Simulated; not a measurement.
A run. Input:

Input:
```yaml
crystal:
  lattice:
    - [-3.0392458553, 3.0392458553, 2.4209077253]
    - [3.0392458553, -3.0392458553, 2.4209077253]
    - [3.0392458553, 3.0392458553, -2.4209077253]
  atoms:
    - { symbol: Al, position: [0.1580988066, 0.6580988066, 0.8161976131] }
    - { symbol: Al, position: [0.3419011934, 0.1580988066, 0.5] }
    - { symbol: Al, position: [0.6580988066, 0.8419011934, 0.5] }
    - { symbol: Al, position: [0.8419011934, 0.3419011934, 0.1838023869] }
    - { symbol: Cu, position: [0.75, 0.75, 0.0] }
    - { symbol: Cu, position: [0.25, 0.25, 0.0] }
kpoints:
  mp_grid: { grid: [11, 11, 11] }
basis: { xc_grid: 2 }
hamiltonian:
  xc: pbe
  pseudopotentials: { kind: paw }
scf:
  occupations: { method: gaussian, width: 0.1 }
relax:
  f_tol: 0.01
  max_steps: 60
  cell: { stress_tol: 0.015 }
output: { eigenvalues: true }
```

Output (shortened):

```
Pseudopotential: Al, paw, valence charge 3
Pseudopotential: Cu, paw, valence charge 19
Functional definition: PBE
Crystal: 6 atoms, lattice volume = 89.448 Å³
Basis set: ecut = 420 eV, 1729 PW (Γ), exchange–correlation on 72×72×72 points (8 copies of the dense FFT grid, shifted against one another)
Bands: 31, of which v1, the nominal top of the filled ones, is band 25 counted from 1 (24 counted from 0)
Symmetry: 16 space group operations
Space group: I4/mcm (ITA 140), of the structure as read, at distance tolerance 4.5e-5 Å
k-points: 126 of 1331
SCF 1 converged in 7 iterations: F = -15401.328408 eV  dr2 = 3.13e-8
relax step   1: F+E_penalty+E_count = -15401.32840845 eV  Δ(F+E_penalty+E_count) = +0.000e0 eV  max|allowed force component| = 2.118e-4 eV/Å  Δτ_max = 0.0000 Å  P = +0.015 GPa  Ω = 89.448 Å³  (7 SCF iters, dr2 threshold 1.00e-7 eV, accepted)
Crystal: 6 atoms, lattice volume = 89.402 Å³
SCF 2 converged in 6 iterations: F = -15401.331158 eV  dr2 = 1.97e-9
relax step   2: F+E_penalty+E_count = -15401.33115750 eV  Δ(F+E_penalty+E_count) = -2.749e-3 eV  max|allowed force component| = 1.078e-2 eV/Å  Δτ_max = 0.0002 Å  P = +0.072 GPa  Ω = 89.402 Å³  energy of the carried Pulay correction = +3.171e-6 eV  (6 SCF …
Crystal: 6 atoms, lattice volume = 89.517 Å³
Basis set: ecut = 420 eV, 1721 PW (Γ), exchange–correlation on 72×72×72 points (8 copies of the dense FFT grid, shifted against one another)
SCF 3 converged in 6 iterations: F = -15401.332077 eV  dr2 = 1.00e-9
relax step   3: F+E_penalty+E_count = -15401.33207659 eV  Δ(F+E_penalty+E_count) = -9.191e-4 eV  max|allowed force component| = 8.389e-4 eV/Å  Δτ_max = 0.0040 Å  P = -0.031 GPa  Ω = 89.517 Å³  energy of the carried Pulay correction = -5.779e-5 eV  (6 SCF …
Crystal: 6 atoms, lattice volume = 89.470 Å³
SCF 4 converged in 6 iterations: F = -15401.332098 eV  dr2 = 7.02e-11
relax step   4: F+E_penalty+E_count = -15401.33209816 eV  Δ(F+E_penalty+E_count) = -2.158e-5 eV  max|allowed force component| = 6.424e-4 eV/Å  Δτ_max = 0.0004 Å  P = +0.023 GPa  Ω = 89.470 Å³  energy of the carried Pulay correction = -3.979e-5 eV  (6 SCF …
Crystal: 6 atoms, lattice volume = 89.491 Å³
SCF 5 converged in 6 iterations: F = -15401.332092 eV  dr2 = 9.54e-12
relax step   5: F+E_penalty+E_count = -15401.33209178 eV  Δ(F+E_penalty+E_count) = +6.386e-6 eV  max|allowed force component| = 2.639e-5 eV/Å  Δτ_max = 0.0001 Å  P =  0.000 GPa  Ω = 89.491 Å³  energy of the carried Pulay correction = -4.790e-5 eV  (6 SCF …
Crystal: 6 atoms, lattice volume = 89.491 Å³
SCF 6 converged in 10 iterations: F = -15401.332154 eV  dr2 = 5.52e-18
relax step   6: F+E_penalty+E_count = -15401.33215406 eV  Δ(F+E_penalty+E_count) = -6.228e-5 eV  max|allowed force component| = 2.261e-5 eV/Å  Δτ_max = 0.0000 Å  P = -0.001 GPa  Ω = 89.491 Å³  stress off target by 3.03e-3 GPa  SCF on the basis re-selected at …
SCF converged after 10 iterations
Stability not checked: this state was not tested for a lower state beside it, because too few of the mixer's solves of this state at the end of the SCF gave a …
Free energy (F): -15401.332154 eV
Harris-Foulkes:  -15401.332154 eV  (|F-HF|=7.28e-12)
Internal energy: -15401.320972 eV  (E = F + TS)
E sigma→0 (E₀):  -15401.326563 eV
Entropy (-TS):   -0.011182 eV (-1.864 meV/atom)
Fermi energy:    10.335574 eV
--- Per-component energies (eV) ---
  E_band       = -931.270732
  E_kinetic    = 690.915360
  E_local      = -12428.544080  (includes V_loc(G=0)·N_el)
  E_nonlocal   = 809.191235
  E_hartree    = 5623.917038
  E_xc         = -340.053012
  E_vxc        = -349.733544  (∫ρ·V_xc dr)
  E_paw        = -5185.452258  (= ΣΔE_a)
  E_vpaw       = -900.934370  (= ΣTr[D̂ρ^β])
  E_aug_tail   = 0.000592  (compensation charges beyond the density's cutoff)
  E_ewald      = -4571.295846
  E_smearing   = -0.011182  (= −TS)
  E_closure    = 0.000000  (closes the sum)
  Σ components = -15401.332154   (vs F -15401.332154, Δ=0.00e0)
--- Forces (eV/Å), atoms counted from 1 ---
  atom   1  Al     0.00002261     0.00002261     0.00000000
  atom   2  Al     0.00002261    -0.00002261     0.00000000
  atom   3  Al    -0.00002261     0.00002261     0.00000000
  atom   4  Al    -0.00002261    -0.00002261     0.00000000
  atom   5  Cu     0.00000000     0.00000000     0.00000000
  atom   6  Cu     0.00000000     0.00000000     0.00000000
  max |Σ_I F_I| component: 1.99e-17 eV/Å
--- Stress (GPa, compression-positive) ---
       -0.003029       0.000000       0.000000
        0.000000      -0.003029       0.000000
        0.000000       0.000000       0.002526
  P = ⅓ Tr σ = -0.0012 GPa (-0.012 kbar)
--- Band table (eV; the first three rows and the last of 126) ---
  k-point 0: bands = ["-103.3457", "-103.3373", "-60.7206", "-60.7206", "-60.7122", "-60.7122", "-60.7029", "-60.6102", "-0.4042", "5.0636", "5.2705", "5.2705", "5.3053", "6.1985", "6.3197", "6.6297", "6.9292", "7.1802", "7.1802", "7.4345", "7.4345", …
  k-point 1: bands = ["-103.3457", "-103.3373", "-60.7206", "-60.7206", "-60.7122", "-60.7122", "-60.7029", "-60.6102", "-0.3363", "4.9633", "5.2534", "5.2792", "5.2923", "6.1589", "6.3313", "6.6020", "6.8604", "6.8675", "7.1796", "7.1802", "7.5316", …
  k-point 2: bands = ["-103.3457", "-103.3373", "-60.7206", "-60.7206", "-60.7122", "-60.7122", "-60.7029", "-60.6102", "-0.1334", "4.4759", "5.2085", "5.2908", "5.3550", "6.0707", "6.3462", "6.3655", "6.4759", "6.7644", "7.1779", "7.1803", "7.7883", …
  k-point 125: bands = ["-103.3457", "-103.3373", "-60.7207", "-60.7207", "-60.7122", "-60.7122", "-60.7029", "-60.6102", "2.8570", "3.4463", "3.5960", "4.1375", "5.0594", "5.5016", "5.5850", "5.8634", "6.0246", "6.2842", "6.2914", "6.6026", "7.0855", …
--- Relaxed structure (5 steps of the walk, 5 accepted, 1 SCFs on fresh bases) ---
  F+E_penalty+E_count = -15401.33215406 eV   max|allowed force component| = 2.261e-5 eV/Å   (the final SCF, on the basis selected at the relaxed cell)
  cell:  # Å, volume = 89.4906 Å³
    - [-3.025713470579878, 3.025713470579878, 2.443778808840618]
    - [3.025713470579878, -3.025713470579878, 2.443778808840618]
    - [3.025713470579878, 3.025713470579878, -2.443778808840618]
  atoms:
    - { symbol: Al, position: [0.15862546009444606, 0.658625460094446, 0.817250920188892] }
    - { symbol: Al, position: [0.3413745399055539, 0.15862546009444606, 0.49999999999999994] }
    - { symbol: Al, position: [0.658625460094446, 0.8413745399055539, 0.49999999999999994] }
    - { symbol: Al, position: [0.8413745399055539, 0.341374539905554, 0.18274907981110786] }
    - { symbol: Cu, position: [0.7500000000000001, 0.7500000000000001, 0.0] }
    - { symbol: Cu, position: [0.25, 0.25, 0.0] }
```

Cost: roughly 40 core-seconds on shared cores.

The PBE relaxation kept the symmetry of its start. No spin polarisation was allowed.

Potentials: the later of the program's two PAW sets.

The program is a plane-wave DFT code.
